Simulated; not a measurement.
TiO₂:
```yaml
crystal:
  lattice:
    - [-1.86980, 1.86980, 4.73008]
    - [1.86980, -1.86980, 4.73008]
    - [1.86980, 1.86980, -4.73008]
  atoms:
    - { symbol: Ti, position: [0.00000, 0.00000, 0.00000] }
    - { symbol: Ti, position: [0.75000, 0.25000, 0.50000] }
    - { symbol: O, position: [0.95792, 0.45792, 0.50000] }
    - { symbol: O, position: [0.20792, 0.20792, 0.00000] }
    - { symbol: O, position: [0.79208, 0.79208, 0.00000] }
    - { symbol: O, position: [0.54208, 0.04208, 0.50000] }
```

Tensor components refer to the Cartesian frame of this cell.

Problem. Give the high-frequency dielectric tensor and the Born effective charge tensors of the independent atoms from DFPT, DFT-LDA with PAW potentials.

Solution. 
ε∞:
```
6.87  0.00  0.00
0.00  6.87  0.00
0.00  0.00  6.27
```
Z* of atom 1 (Ti), rows: field, columns: displacement, in e:
```
6.56  0.00  0.00
0.00  6.56  0.00
0.00  0.00  5.72
```
Z* of atom 3 (O), rows: field, columns: displacement, in e:
```
-5.43   0.00   0.00
 0.00  -1.13   0.00
 0.00   0.00  -2.86
```

Space group I4_1/amd (anatase). Symmetry was held in the LDA relaxation. The run is not spin-polarised.

Potentials: the earlier of the program's two PAW sets. The files were generated under PBE; for other functionals the program regenerates the frozen cores, and for LDA and PBEsol the local potential too.
